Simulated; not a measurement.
The relaxed structure here is a generated cell of Li3PO4: the first start was made by placing the elements on the sites of a structure type, and the end was not matched to a known phase here, so it may be hypothetical.

One stationary structure of Li₃PO₄. The numbers are results of r2SCAN (plane waves to 500 eV, PAW, scalar-relativistic), not measurements.

```xyz
8
Lattice="-2.4768 2.4768 2.4768 2.4768 -2.4768 2.4768 2.4768 2.4768 -2.4768" Properties=species:S:1:pos:R:3 pbc="T T T"
P      0.0000     0.0000     0.0000
O      1.2384     1.2384     1.2384
O     -1.2384     1.2384     1.2384
O      1.2384    -1.2384     1.2384
O      1.2384     1.2384    -1.2384
Li     2.4768     0.0000     0.0000
Li     0.0000     0.0000     2.4768
Li     0.0000     2.4768     0.0000
```

Question: Determine the symmetry and give the standard cell with its independent sites.

Answer: Space group Im-3m (No. 229); a = 4.9536 Å, b = 4.9536 Å, c = 4.9536 Å, α = 90.00°, β = 90.00°, γ = 90.00°

| atom | site | symmetry | x | y | z |
|---|---|---|---|---|---|
| P | 2a | m-3m | 0.0000 | 0.0000 | 0.0000 |
| O | 8c | .-3m | 0.2500 | 0.2500 | 0.2500 |
| Li | 6b | 4/mm.m | 0.0000 | 0.0000 | 0.5000 |

This is the AFLOW prototype AB4C3_cI16_229_a_c_b (as in CrFe4Ni3).

Question: Give the shortest distances between elements (all pairs of elements under 3.6 Å, like pairs included).

Answer: O–P 2.14 Å; Li–O 2.14 Å; Li–P 2.48 Å; O–O 2.48 Å; Li–Li 2.48 Å.

| Quantity | Result |
|---|---|
| Volume per atom | 7.60 Å³ |
| Band gap | no gap (metallic) |
| Density of states at the Fermi level | about 0.34 states/eV/atom (0.05 eV Fermi–Dirac broadening, 13×13×13 k-mesh) |
| Magnetic moment | net 0.13 μB/atom, ferromagnetic |

Spin state reached: ferromagnetic (net 0.13 μB/atom); other spin orders were not run from this start.

The run could not lose the symmetry of its start, so the end can be a saddle point.

All atoms sit on sites fixed by symmetry, so only the cell could relax.
